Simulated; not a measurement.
Here is the system:

Al$_{4}$C$_{3}$:
Space group R-3m, hexagonal axes (No. 166); a = b = 3.312 Å, c = 24.771 Å, α = β = 90.00°, γ = 120.00°

```json
[
 {"atom": "Al", "site": "6c", "symmetry": "3m", "x": "0.0000", "y": "0.0000", "z": "0.1300"},
 {"atom": "Al", "site": "6c", "symmetry": "3m", "x": "0.0000", "y": "0.0000", "z": "0.2935"},
 {"atom": "C", "site": "6c", "symmetry": "3m", "x": "0.0000", "y": "0.0000", "z": "0.2167"},
 {"atom": "C", "site": "3a", "symmetry": "-3m", "x": "0.0000", "y": "0.0000", "z": "0.0000"}
]
```
(The calculation used a cell of 7 atoms; values per cell refer to that cell.)

This is the LDA-relaxed structure.

Q: All from plane-wave PAW LDA, unless another level is named. Estimate the formation energy from the elements (no fitted shifts).

A: -0.14 eV/atom.

Q: And the band gap?

A: 1.31 eV (indirect).

Q: What about the smallest direct gap on the standard path?

A: 2.00 eV.

Q: Give the valence-band maximum.

A: at Γ.

The workflow started from a Materials Project entry (that database holds measured and hypothetical structures alike); the Crystallography Open Database files this formula in space group No. 166, but the cells were not matched. Whether it is the stable phase at ambient conditions was not checked. The cell was relaxed with LDA under the symmetry of its start; whether a distortion lowers the energy is not shown. The references are the lowest solids computed at this level, not always the standard phases.

Potentials: the later of the program's two PAW sets.
